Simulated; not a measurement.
## A failed SCF run of Sc2P2Au2Se8S

The cell (15 atoms) is Sc2P2Au2Se8S as a small cell with a point defect and displaced atoms (not relaxed).

Level of theory: DFT, PBE, PAW, plane waves, scalar-relativistic.

```yaml
crystal:
  lattice:
    - [-10.732942, -0.005843, -0.004399]
    - [-0.001529, -5.187426, 3.231109]
    - [0.004234, 5.190595, 3.236194]
  atoms:
    - { symbol: Au, position: [0.498964, 0.569737, 0.584372] }
    - { symbol: Au, position: [0.988126, 0.598957, 0.605523] }
    - { symbol: Sc, position: [0.5011, 0.077498, 0.115997] }
    - { symbol: Sc, position: [0.984933, 0.126614, 0.126522] }
    - { symbol: P, position: [0.251813, 0.414342, 0.836577] }
    - { symbol: P, position: [0.741975, 0.853876, 0.412325] }
    - { symbol: Se, position: [0.756692, 0.911285, 0.781065] }
    - { symbol: Se, position: [0.248926, 0.765899, 0.928366] }
    - { symbol: Se, position: [0.245927, 0.383182, 0.183788] }
    - { symbol: Se, position: [0.75362, 0.208206, 0.45618] }
    - { symbol: Se, position: [0.575441, 0.650907, 0.187377] }
    - { symbol: Se, position: [0.421177, 0.199241, 0.654046] }
    - { symbol: Se, position: [0.916793, 0.666048, 0.218612] }
    - { symbol: Se, position: [0.096822, 0.209548, 0.669705] }
    - { symbol: S, position: [0.701173, 0.375935, 0.930132] }
hamiltonian:
  xc: pbe
  pseudopotentials: { kind: paw }
basis:
  ecutwfc: 420
kpoints:
  mp_grid: { grid: [2, 3, 3] }
scf:
  occupations: { method: fermi_dirac, width: 0.05 }
  lower_state_search: "off"
  max_iter: 5
output:
  forces: true
  stress: true
```

The starting density is a sum of atomic densities corrected by a trained network, so it is already close to self-consistency.

Command:
```sh
dft run input.yaml --threads 2 --pin off --max-ram 5120MiB --backend cpu --events-out ev --progress --plain --runs-dir out
```

Wall time and machine: 21 s on 2 threads of Arm Neoverse V1, on a shared host, peak memory 0.95 GiB.

```
SCF iter   1: F=—  HF=-76736.204448 eV  |F-HF|=—  |Δ(HF+E_count)|=         —  Δρ=5.32e-3  dr2=4.62e-1  ethr=1.77e-3  ⟨swp⟩=7.1  Hψ=4464  notcnv=0
preconditioner: auto → LDOS  [metal: Δε(μ)=0.041 eV  Ē_g=7.204 eV  σ=0.050 eV  W_gap=0.20  n_scr=94 (ndim 8)  ℏωp=18.8 eV  f_vac=0.039  D(μ)=6.52/eV (n_scr^D=36)  β→1.0]
SCF iter   2: F=—  HF=-76736.178986 eV  |F-HF|=—  |Δ(HF+E_count)|=   2.55e-2  Δρ=2.85e-3  dr2=1.02e-1  ethr=2.26e-4  ⟨swp⟩=2.7  Hψ=1831  notcnv=0  defer=4
SCF iter   3: F=—  HF=-76736.169193 eV  |F-HF|=—  |Δ(HF+E_count)|=   9.79e-3  Δρ=1.09e-3  dr2=1.35e-2  ethr=5.00e-5  ⟨swp⟩=1.6  Hψ=2890  notcnv=0
SCF iter   4: F=—  HF=-76736.167861 eV  |F-HF|=—  |Δ(HF+E_count)|=   1.33e-3  Δρ=3.18e-4  dr2=7.94e-4  ethr=6.60e-6  ⟨swp⟩=2.0  Hψ=2830  notcnv=0
SCF iter   5: F=—  HF=-76736.167784 eV  |F-HF|=—  |Δ(HF+E_count)|=   7.71e-5  Δρ=1.50e-4  dr2=1.70e-4  ethr=3.89e-7  ⟨swp⟩=1.6  Hψ=3520  notcnv=0
did not converge after 5 iterations: dr2 = 1.70e-4 (threshold 1.00e-7), under the density mixer `msr1`, which `scf.mixing.algorithm: auto` chose by the deck's other keys (type `scf.mixing.algorithm: msr1` to keep it) [...]
```

Q: What is going wrong, and which changes make it converge?

A: The run is cut off after 5 iterations, too early to settle (residual 4.6e-01 eV at the start, 1.7e-04 eV at the end). The iteration limit is simply too low. Changes that cure it: iteration limit raised to 200 (9 iterations).
